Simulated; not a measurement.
SnGe in space group P4/nmm (No. 129; Sn on 2c, Ge on 2a) at seven volumes, PBE (plane waves, PAW), shape and atoms relaxed at each. One row is withheld.

```csv
V (Å³/atom),P (GPa)
23.029,4.66
23.788,2.82
24.548,1.28
25.307,0.00
26.066,-0.87
26.825,?
27.584,-2.17
```

**Question.** Fit the shown pressures and predict the withheld one.

**Answer.** P = (3/2)B₀(x^(7/2) − x^(5/2))[1 + (3/4)(B′ − 4)(x − 1)] with x = (V₀/V)^(2/3). Least squares on the six rows gives V₀ = 25.350 Å³/atom, B₀ = 34.9 GPa, B′ = 7.06. At V = 26.825, x = 0.9630 and P = -1.61 GPa. The run itself gave -1.73 GPa.

The cell is a constructed one: a structure type filled with these elements; neither database checked (COD, Materials Project) lists it. Whether it is the stable phase at ambient conditions was not checked. The cell was relaxed with PBE under the symmetry of its start; whether a distortion lowers the energy is not shown. No dispersion correction was used. Spin–orbit coupling is left out wherever it is not named.

Potentials: the later of the program's two PAW sets.
